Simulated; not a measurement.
Polymorphs of ZrTa, each relaxed with PBEsol (plane waves, PAW):

A: Pmma
a = 4.6480 Å, b = 3.4996 Å, c = 4.8936 Å, α = β = γ = 90.00°

```
atom  site  symmetry       x       y       z
----  ----  --------  ------  ------  ------
Ta      2e       mm2  0.7500  0.0000  0.1939
Zr      2f       mm2  0.2500  0.5000  0.2764
```

B: Cmcm
a = 2.911 Å, b = 11.297 Å, c = 4.861 Å, α = 90.00°, β = 90.00°, γ = 90.00°

| atom | site | symmetry | x | y | z |
|---|---|---|---|---|---|
| Zr | 4c | m2m | 0.0000 | 0.3211 | 0.2500 |
| Ta | 4c | m2m | 0.0000 | 0.0644 | 0.2500 |

C: CsCl type (Pm-3m)
a = 3.3966 Å, b = 3.3966 Å, c = 3.3966 Å, α = 90.00°, β = 90.00°, γ = 90.00°

```
atom  site  symmetry       x       y       z
----  ----  --------  ------  ------  ------
Ta      1a      m-3m  0.0000  0.0000  0.0000
Zr      1b      m-3m  0.5000  0.5000  0.5000
```

Problem. Rank these by energy per atom at 0 K (lowest first), as PBEsol gives it.

Solution. A (+0 meV/atom), B (+40 meV/atom), C (+45 meV/atom)

Typed or built starts, not in the databases checked: A; B; C. All cells were relaxed under the symmetry of their starts (and spin orders); stability against distortions was not tested throughout. Rows with no word on spin ran without spin polarisation. Spin–orbit coupling is left out wherever it is not named.

Energies hold the estimated change up to a 700 eV cutoff; steps of a few meV lie near the error of the meshes.

Potentials: the earlier of the program's two PAW sets. The files were generated under PBE; for other functionals the program regenerates the frozen cores, and for LDA and PBEsol the local potential too.
